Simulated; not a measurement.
A run. Input:

Input:
```yaml
crystal:
  lattice:
    - [4.3830800477, 0.0, 0.0]
    - [-2.1915400239, 3.7958586682, 0.0]
    - [0.0, 0.0, 7.1538606717]
  atoms:
    - { symbol: Cd, position: [0.6666666667, 0.3333333333, 0.5000514622] }
    - { symbol: Cd, position: [0.3333333333, 0.6666666667, 0.0000514622] }
    - { symbol: Se, position: [0.6666666667, 0.3333333333, 0.8758085378] }
    - { symbol: Se, position: [0.3333333333, 0.6666666667, 0.3758085378] }
kpoints:
  mp_grid: { grid: [7, 7, 4] }
  band_path:
    path:
      - [[0.0, 0.0, 0.0], [0.5, 0.0, 0.0], [0.3333333333, 0.3333333333, 0.0], [0.0, 0.0, 0.0], [0.0, 0.0, 0.5], [0.5, 0.0, 0.5], [0.3333333333, 0.3333333333, 0.5], [0.0, 0.0, 0.5]]  # Γ-M-K-Γ-A-L-H-A
      - [[0.5, 0.0, 0.5], [0.5, 0.0, 0.0]]  # L-M
      - [[0.3333333333, 0.3333333333, 0.5], [0.3333333333, 0.3333333333, 0.0]]  # H-K
      - [VBM, CBM]
    npoints: 12
basis: { xc_grid: 2 }
hamiltonian:
  xc: pbe
  pseudopotentials: { kind: paw }
scf:
  n_extra_bands: 8
  convergence: { dr2_threshold: 0.0000000001 }
  occupations: { method: fixed }
checkpoint: { write: static.run }
output:
  forces: true
  stress: true
  eigenvalues: true
  cutoff_correction: 700 eV
  dos:
    e_range: [-15.0, 12.0]
    de: 0.05
    nscf_kmesh: { grid: [11, 11, 6] }
    projected: { site_lists: { cell: [Cd, Se] } }
```

Output (shortened):

```
Pseudopotential: Cd, paw, valence charge 20
Pseudopotential: Se, paw, valence charge 16
Functional definition: PBE
Crystal: 4 atoms, lattice volume = 119.023 Å³
Basis set: ecut = 420 eV, 2333 PW (Γ), exchange–correlation on 60×60×96 points (8 copies of the dense FFT grid, shifted against one another)
Bands: 44, of which v1, the nominal top of the filled ones, is band 36 counted from 1 (35 counted from 0)
Symmetry: 12 space group operations
Space group: P63mc (ITA 186), of the structure as read, at distance tolerance 4.9e-5 Å
k-points: 24 of 196 (time reversal used)
SCF iter   1: F=—  HF=-27449.586473 eV  |F-HF|=—  |Δ(HF+E_count)|=         —  Δρ=1.02e-3  dr2=2.57e-3  ethr=1.77e-3  ⟨swp⟩=5.0  Hψ=3219  notcnv=0  defer=143
preconditioner: auto → Resta (q_TF=auto, 2.509 Å⁻¹)
SCF iter   2: F=—  HF=-27449.587297 eV  |F-HF|=—  |Δ(HF+E_count)|=   8.24e-4  Δρ=5.37e-4  dr2=6.58e-4  ethr=3.57e-6  ⟨swp⟩=2.0  Hψ=1728  notcnv=0  defer=144
SCF iter   3: F=—  HF=-27449.587345 eV  |F-HF|=—  |Δ(HF+E_count)|=   4.79e-5  Δρ=1.90e-4  dr2=4.21e-5  ethr=9.14e-7  ⟨swp⟩=2.0  Hψ=1514  notcnv=0  defer=144
SCF iter   4: F=—  HF=-27449.587333 eV  |F-HF|=—  |Δ(HF+E_count)|=   1.19e-5  Δρ=9.94e-5  dr2=1.43e-5  ethr=5.85e-8  ⟨swp⟩=2.0  Hψ=1654  notcnv=0  defer=99
SCF iter   5: F=—  HF=-27449.587356 eV  |F-HF|=—  |Δ(HF+E_count)|=   2.27e-5  Δρ=3.97e-5  dr2=2.41e-6  ethr=1.98e-8  ⟨swp⟩=2.0  Hψ=1418  notcnv=0  defer=80
SCF iter   6: F=—  HF=-27449.587390 eV  |F-HF|=—  |Δ(HF+E_count)|=   3.41e-5  Δρ=1.04e-5  dr2=1.19e-7  ethr=3.35e-9  ⟨swp⟩=2.0  Hψ=1416  notcnv=0  defer=72
SCF iter   7: F=—  HF=-27449.587390 eV  |F-HF|=—  |Δ(HF+E_count)|=   3.06e-7  Δρ=3.53e-6  dr2=1.28e-8  ethr=1.66e-10  ⟨swp⟩=2.0  Hψ=1656  notcnv=0  defer=72
SCF iter   8: F=—  HF=-27449.587390 eV  |F-HF|=—  |Δ(HF+E_count)|=   5.73e-9  Δρ=1.04e-6  dr2=1.88e-9  ethr=1.78e-11  ⟨swp⟩=2.1  Hψ=1800  notcnv=0  defer=72
SCF iter  10: F=-27449.587390 eV  HF=-27449.587390 eV  |F-HF|=0.00e0  |Δ(HF+E_count)|=  3.20e-10  Δρ=5.09e-8  dr2=3.91e-12  ethr=1.00e-12  ⟨swp⟩=9.8  Hψ=4755  notcnv=0
SCF 1 converged in 10 iterations: F = -27449.587390 eV  dr2 = 3.91e-12
NSCF: frozen V_eff on 28 k-points
NSCF: frozen V_eff on 28 k-points
NSCF: frozen V_eff on 9 k-points
NSCF: frozen V_eff on 3 k-points
NSCF: frozen V_eff on 3 k-points
NSCF: frozen V_eff on 3 k-points
NSCF: frozen V_eff on 3 k-points
NSCF: frozen V_eff on 3 k-points
NSCF: frozen V_eff on 3 k-points
NSCF: frozen V_eff on 124 k-points
NSCF: frozen V_eff on 64 k-points
SCF converged after 10 iterations
Free energy (F): -27449.587390 eV
Harris-Foulkes:  -27449.587390 eV  (|F-HF|=0.00e0)
Internal energy: -27449.587390 eV  (E = F + TS)
E sigma→0 (E₀):  -27449.587390 eV
Estimated correction to a cutoff of 700 eV: -0.006194 eV
Fermi energy:    6.695726 eV
--- Per-component energies (eV) ---
  E_band       = -1827.273248
  E_kinetic    = 1245.600588
  E_local      = -13035.868636  (includes V_loc(G=0)·N_el)
  E_nonlocal   = -1124.274723
  E_hartree    = 6184.540924
  E_xc         = -561.037085
  E_vxc        = -638.414507  (∫ρ·V_xc dr)
  E_paw        = -11989.834720  (= ΣΔE_a)
  E_vpaw       = -643.396555  (= ΣTr[D̂ρ^β])
  E_aug_tail   = -0.001227  (compensation charges beyond the density's cutoff)
  E_ewald      = -8168.712512
  E_smearing   =  0.000000  (= −TS)
  E_closure    = 0.000000  (closes the sum)
  Σ components = -27449.587390   (vs F -27449.587390, Δ=0.00e0)
  [band-id]    e_kinetic+e_local+e_nonlocal+2·e_hartree+e_vxc+e_vpaw+e_augmentation_tail = -1827.273212   (vs E_band -1827.273248, Δ=3.61e-5)
--- Forces (eV/Å), atoms counted from 1 ---
  atom   1  Cd     0.00000000     0.00000000    -0.00001633
  atom   2  Cd     0.00000000     0.00000000    -0.00001633
  atom   3  Se     0.00000000     0.00000000     0.00001710
  atom   4  Se     0.00000000     0.00000000     0.00001710
  max |Σ_I F_I| component: 1.55e-6 eV/Å
--- Stress (GPa, compression-positive) ---
       -0.000066       0.000000       0.000000
        0.000000      -0.000066       0.000000
        0.000000       0.000000       0.000638
  P = ⅓ Tr σ = 0.0002 GPa (0.002 kbar)
--- Band table (eV; the first three rows and the last of 24) ---
  k-point 0: bands = ["-94.8376", "-94.8376", "-55.9063", "-55.9063", "-55.9063", "-55.9063", "-55.9062", "-55.9060", "-39.8470", "-39.8469", "-39.8464", "-39.8464", "-39.8464", "-39.8464", "-39.8438", "-39.8438", "-39.8437", "-39.8437", "-5.6031", "-5.2729", …
  k-point 1: bands = ["-94.8376", "-94.8376", "-55.9063", "-55.9063", "-55.9063", "-55.9063", "-55.9062", "-55.9060", "-39.8470", "-39.8469", "-39.8464", "-39.8464", "-39.8464", "-39.8464", "-39.8438", "-39.8438", "-39.8437", "-39.8437", "-5.5545", "-5.3206", …
  k-point 2: bands = ["-94.8376", "-94.8376", "-55.9063", "-55.9063", "-55.9063", "-55.9063", "-55.9061", "-55.9061", "-39.8470", "-39.8470", "-39.8464", "-39.8464", "-39.8464", "-39.8464", "-39.8438", "-39.8438", "-39.8438", "-39.8438", "-5.4371", "-5.4371", …
  k-point 23: bands = ["-94.8376", "-94.8376", "-55.9064", "-55.9064", "-55.9064", "-55.9064", "-55.9061", "-55.9061", "-39.8469", "-39.8469", "-39.8464", "-39.8464", "-39.8464", "-39.8464", "-39.8437", "-39.8437", "-39.8437", "-39.8437", "-5.2023", …
```

Cost: roughly 80 core-seconds on shared cores.

Space group P6_3mc (wurtzite). Symmetry was held in the PBE relaxation. Scalar-relativistic: spin–orbit coupling is off unless named, which matters more the heavier the elements.

Potentials: the later of the program's two PAW sets.

The program is a plane-wave DFT code.
